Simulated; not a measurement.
A starting guess for PbS:

```yaml
crystal:
  lattice:
    - [0.00000, 2.88380, 2.88380]
    - [2.88380, 0.00000, 2.88380]
    - [2.88380, 2.88380, 0.00000]
  atoms:
    - { symbol: S, position: [0.00000, 0.00000, 0.00000] }
    - { symbol: Pb, position: [0.50000, 0.50000, 0.50000] }
```

### Question
What pressure does plane-wave PAW PBE find here?

### Answer
8.3 GPa.

### Question
Cell and atoms are relaxed under the start's symmetry. What changes?

### Answer
The volume grows by 13.0 % and the energy changes by -73 meV/atom; space group Fm-3m. Structure at the end of this first relaxation, on a coarse k-mesh:
```yaml
crystal:
  lattice:
    - [0.00000, 3.00362, 3.00362]
    - [3.00362, 0.00000, 3.00362]
    - [3.00362, 3.00362, 0.00000]
  atoms:
    - { symbol: S, position: [0.00000, 0.00000, 0.00000] }
    - { symbol: Pb, position: [0.50000, 0.50000, 0.50000] }
```

The cell was relaxed with PBE under the symmetry of its start. Scalar-relativistic: spin–orbit coupling is off unless named, which matters more the heavier the elements.

Potentials: the later of the program's two PAW sets.
